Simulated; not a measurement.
Given:

SiRu:
```yaml
crystal:
  lattice:
    - [2.93585, 0.00000, 0.00000]
    - [0.00000, 2.93585, 0.00000]
    - [0.00000, 0.00000, 2.93585]
  atoms:
    - { symbol: Si, position: [0.50000, 0.50000, 0.50000] }
    - { symbol: Ru, position: [0.00000, 0.00000, 0.00000] }
```

This is the PBE-relaxed structure.

Question: All from DFT-PBE with PAW potentials, unless another level is named. Predict the electronic character.

Answer: metallic (no gap).

Question: Give the density of states at the Fermi level.

Answer: 0.12 states/eV per atom (mean over ±0.08 eV).

Question: Predict the formation energy from the elements (no fitted shifts).

Answer: -0.63 eV/atom.

Space group Pm-3m (CsCl type). The first step of the workflow began from a Materials Project structure, measured or hypothetical; the Crystallography Open Database copy checked does not list it. Its standing as an ambient phase is unchecked. The cell was relaxed with PBE under the symmetry of its start; its stability against distortions is not shown here. The run is not spin-polarised. The references are the lowest solids computed at this level, not always the standard phases. Scalar-relativistic: spin–orbit coupling is off unless named, which matters more the heavier the elements.

Potentials: the later of the program's two PAW sets.
